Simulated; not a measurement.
Theory: DFT PBE, scalar-relativistic, plane waves, PAW. All cells share a 420 eV cutoff and Γ-centred k meshes spaced at most about 0.3 Å⁻¹ (2π included). No spin polarisation.

Each guess is relaxed in cell and atoms at zero pressure, on a coarse mesh first where it starts far from rest and then on a converged one. The steps can't lower the symmetry of the start, but it can rise. Energies are static (0 K, no zero-point motion).

Two unrelaxed guesses for YGeF₅:

Guess 1.

```xyz
7
Lattice="0.0000 3.7210 3.7210 3.7210 0.0000 3.7210 3.7210 3.7210 0.0000" Properties=species:S:1:pos:R:3 pbc="T T T"
Y     3.7210    3.7210    3.7210
Ge    1.8605    1.8605    1.8605
F     0.8310    0.8310    0.8310
F     2.8900    2.8900    0.8310
F     2.8900    0.8310    2.8900
F     0.8310    2.8900    2.8900
F     0.0000    0.0000    0.0000
```

Guess 2.

```xyz
7
Lattice="0.0000 3.6501 3.6501 3.6501 0.0000 3.6501 3.6501 3.6501 0.0000" Properties=species:S:1:pos:R:3 pbc="T T T"
Y     5.4751    5.4751    5.4751
Ge    3.6501    3.6501    3.6501
F     0.0000    0.0000    0.0000
F     2.6005    2.6005    2.6005
F     4.6996    4.6996    2.6005
F     4.6996    2.6005    4.6996
F     2.6005    4.6996    4.6996
```

Question: Which guess leads to the lower structure, and by how much?

Answer: Guess 2 ends lower, by 0.58 eV/atom. Guess 1: F-43m at 14.7 Å³/atom → F-43m at 34.6 Å³/atom; Guess 2: F-43m at 13.9 Å³/atom → F-43m at 16.4 Å³/atom. The shortest distance is 1.73 Å (Ge–F) in the end of guess 1 and 1.81 Å (Ge–F) in the end of guess 2. End of guess 1. Conventional cell: a = 9.899 Å. Y has 12 F at 4.05 Å and 4 Ge at 4.29 Å; around Ge lie 4 F at 1.73 Å, 4 F at 4.29 Å and 4 Y at 4.29 Å; F on a site of symmetry 3m is surrounded by 1 Ge at 1.73 Å, 1 F at 2.56 Å, 3 F at 2.82 Å and 3 Y at 4.05 Å; 1 more site not described. End of guess 2. Conventional cell: a = 7.709 Å. Y is surrounded by 16 F at 3.22–3.34 Å and 4 Ge at 3.34 Å; Ge is surrounded by 4 F at 1.81 Å and 4 Y at 3.34 Å; F on a site of symmetry -43m is surrounded by 12 F at 3.17 Å and 4 Y at 3.34 Å; 1 more site not described.

Ends held by symmetry can be saddle points.
